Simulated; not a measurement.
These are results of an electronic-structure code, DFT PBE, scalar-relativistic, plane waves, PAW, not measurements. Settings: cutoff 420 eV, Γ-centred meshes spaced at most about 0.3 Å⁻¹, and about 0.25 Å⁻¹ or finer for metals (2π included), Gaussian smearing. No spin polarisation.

These are static total energies at zero pressure.

Task: Which of these relaxed structures of LaYN₂ is the lowest in energy?
A.

```cif
data_structure
_symmetry_space_group_name_H-M 'P-3m1'
_symmetry_Int_Tables_number 164
_cell_length_a 3.5305
_cell_length_b 3.5305
_cell_length_c 6.2281
_cell_angle_alpha 90.000
_cell_angle_beta 90.000
_cell_angle_gamma 120.000
_cell_volume 67.23
loop_
_atom_site_label
_atom_site_type_symbol
_atom_site_symmetry_multiplicity
_atom_site_Wyckoff_symbol
_atom_site_fract_x
_atom_site_fract_y
_atom_site_fract_z
_atom_site_occupancy
La1 La 1 b 0.00000 0.00000 0.50000 1
Y1 Y 1 a 0.00000 0.00000 0.00000 1
N1 N 2 d 0.33333 0.66667 0.76462 1
```

B.

```cif
data_structure
_symmetry_space_group_name_H-M 'Pmmm'
_symmetry_Int_Tables_number 47
_cell_length_a 3.2231
_cell_length_b 3.4643
_cell_length_c 6.2512
_cell_angle_alpha 90.000
_cell_angle_beta 90.000
_cell_angle_gamma 90.000
_cell_volume 69.80
loop_
_atom_site_label
_atom_site_type_symbol
_atom_site_symmetry_multiplicity
_atom_site_Wyckoff_symbol
_atom_site_fract_x
_atom_site_fract_y
_atom_site_fract_z
_atom_site_occupancy
La1 La 1 g 0.00000 0.50000 0.50000 1
Y1 Y 1 a 0.00000 0.00000 0.00000 1
N1 N 2 s 0.50000 0.00000 0.26609 1
```

C.

```cif
data_structure
_symmetry_space_group_name_H-M 'P4/mmm'
_symmetry_Int_Tables_number 123
_cell_length_a 4.3796
_cell_length_b 4.3796
_cell_length_c 3.0919
_cell_angle_alpha 90.000
_cell_angle_beta 90.000
_cell_angle_gamma 90.000
_cell_volume 59.30
loop_
_atom_site_label
_atom_site_type_symbol
_atom_site_symmetry_multiplicity
_atom_site_Wyckoff_symbol
_atom_site_fract_x
_atom_site_fract_y
_atom_site_fract_z
_atom_site_occupancy
La1 La 1 a 0.00000 0.00000 0.00000 1
Y1 Y 1 c 0.50000 0.50000 0.00000 1
N1 N 2 e 0.00000 0.50000 0.50000 1
```

D.

```cif
data_structure
_symmetry_space_group_name_H-M 'P4/nmm:1'
_symmetry_Int_Tables_number 129
_cell_length_a 3.9252
_cell_length_b 3.9252
_cell_length_c 8.5902
_cell_angle_alpha 90.000
_cell_angle_beta 90.000
_cell_angle_gamma 90.000
_cell_volume 132.35
loop_
_atom_site_label
_atom_site_type_symbol
_atom_site_symmetry_multiplicity
_atom_site_Wyckoff_symbol
_atom_site_fract_x
_atom_site_fract_y
_atom_site_fract_z
_atom_site_occupancy
La1 La 2 c 0.50000 0.00000 0.64076 1
Y1 Y 2 a 0.50000 0.50000 0.00000 1
N1 N 2 c 0.00000 0.50000 0.80294 1
N2 N 2 c 0.50000 0.00000 0.36514 1
```

E.

```cif
data_structure
_symmetry_space_group_name_H-M 'Pmmm'
_symmetry_Int_Tables_number 47
_cell_length_a 3.2398
_cell_length_b 3.3455
_cell_length_c 6.2720
_cell_angle_alpha 90.000
_cell_angle_beta 90.000
_cell_angle_gamma 90.000
_cell_volume 67.98
loop_
_atom_site_label
_atom_site_type_symbol
_atom_site_symmetry_multiplicity
_atom_site_Wyckoff_symbol
_atom_site_fract_x
_atom_site_fract_y
_atom_site_fract_z
_atom_site_occupancy
La1 La 1 a 0.00000 0.00000 0.00000 1
Y1 Y 1 g 0.00000 0.50000 0.50000 1
N1 N 2 s 0.50000 0.00000 0.28985 1
```

Result: A. The next of these, B, lies 0.36 eV/atom higher. Forms: A P-3m1; B Pmmm; C P4/mmm; E Pmmm; D P4/nmm. Counting N atoms around La and Y (those within 1.25 times the shortest such distance or 1.15 times the sum of covalent radii; a plus sign parts nearer from farther groups): A has La 6, Y 6; B has La 8, Y 4; C has La 8, Y 8; E has La 4, Y 8; D has La 1+4+4, Y 4. D holds N–N pairs (shortest 1.44 Å) (bonds between like non-metal atoms; other contacts aren't counted). All come from invented guesses.

Cells relaxed within their symmetry can be saddle points. Some candidate types were left out of the draw beforehand, so a known form may be missing.
